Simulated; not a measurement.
Ca3PbO:
```
CELL_PARAMETERS angstrom
      4.83687     0.00000     0.00000
      0.00000     4.83687     0.00000
      0.00000     0.00000     4.83687
ATOMIC_POSITIONS crystal
  O  0.50000 0.50000 0.50000
  Pb 0.00000 0.00000 0.00000
  Ca 0.00000 0.50000 0.50000
  Ca 0.50000 0.00000 0.50000
  Ca 0.50000 0.50000 0.00000
```

Relaxed with r²SCAN.

Question: Give charges and volumes of the independent atoms from Bader basins, r²SCAN in a plane-wave PAW code.

Answer: 

| atom | Bader charge (e) | Bader volume (Å³) |
|---|---|---|
| O1 | -1.57 | 16.4 |
| Pb2 | -2.52 | 53.3 |
| Ca3 | +1.37 | 14.5 |

Space group Pm-3m (anti-perovskite). The workflow started from an entry of the Crystallography Open Database (COD). Its standing as an ambient phase is unchecked. The cell was relaxed with r²SCAN under the symmetry of its start; its stability against distortions is not shown here. Scalar-relativistic: spin–orbit coupling is off unless named, which matters more the heavier the elements.

Potentials: the later of the program's two PAW sets.
